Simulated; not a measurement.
MgAlF₅:
```cif
data_Al2F10Mg2
_chemical_formula_sum 'Mg2 Al2 F10'
_space_group_name_H-M_alt 'Immm'
_space_group_IT_number 71
_space_group_name_Hall '-I 2 2'
_cell_length_a 3.51488
_cell_length_b 6.12625
_cell_length_c 7.34748
_cell_angle_alpha 90.000
_cell_angle_beta 90.000
_cell_angle_gamma 90.000
loop_
_space_group_symop_operation_xyz
  'x, y, z'
  '-x, -y, -z'
  '-x, -y, z'
  'x, y, -z'
  'x, -y, -z'
  '-x, y, z'
  '-x, y, -z'
  'x, -y, z'
  'x+1/2, y+1/2, z+1/2'
  '-x+1/2, -y+1/2, -z+1/2'
  '-x+1/2, -y+1/2, z+1/2'
  'x+1/2, y+1/2, -z+1/2'
  'x+1/2, -y+1/2, -z+1/2'
  '-x+1/2, y+1/2, z+1/2'
  '-x+1/2, y+1/2, -z+1/2'
  'x+1/2, -y+1/2, z+1/2'
loop_
_atom_site_label
_atom_site_type_symbol
_atom_site_symmetry_multiplicity
_atom_site_Wyckoff_symbol
_atom_site_fract_x
_atom_site_fract_y
_atom_site_fract_z
_atom_site_occupancy
Mg1 Mg 2 a 0.00000 0.00000 0.00000 1
Al1 Al 2 c 0.00000 0.00000 0.50000 1
F1 F 4 i 0.00000 0.00000 0.25755 1
F2 F 2 d 0.00000 0.50000 0.00000 1
F3 F 4 h 0.50000 0.20211 0.00000 1
```
(The calculation used a cell of 7 atoms; values per cell refer to that cell.)

Relaxed at zero pressure with r²SCAN (plane waves, PAW).

### Question
The volume is lowered by 6 % and shape and atoms relax at that volume. What pressure results, and how do the axes share the change?

### Answer
7.6 GPa; a -1.7 %, b -2.9 %, c -1.6 %; the energy rises by 15 meV/atom.

### Question
The gap sampled on the k-mesh is 7.92 eV before. And after?

### Answer
8.31 eV.

### Question
Give the new structure.

### Answer

Space group Immm (No. 71); a = 3.4560 Å, b = 5.9506 Å, c = 7.2317 Å, α = 90.00°, β = 90.00°, γ = 90.00°

```tsv
atom	site	symmetry	x	y	z
Mg	2a	mmm	0.0000	0.0000	0.0000
Al	2c	mmm	0.0000	0.0000	0.5000
F	4i	mm2	0.0000	0.0000	0.2566
F	2d	mmm	0.0000	0.5000	0.0000
F	4h	m2m	0.5000	0.1989	0.0000
```

The phase is kept; no other phase was compared at this pressure.

The workflow started from an entry of the Crystallography Open Database (COD). Its standing as an ambient phase is unchecked. Symmetry was held in the r²SCAN relaxation; whether a distortion lowers the energy is not shown.

Potentials: the later of the program's two PAW sets.
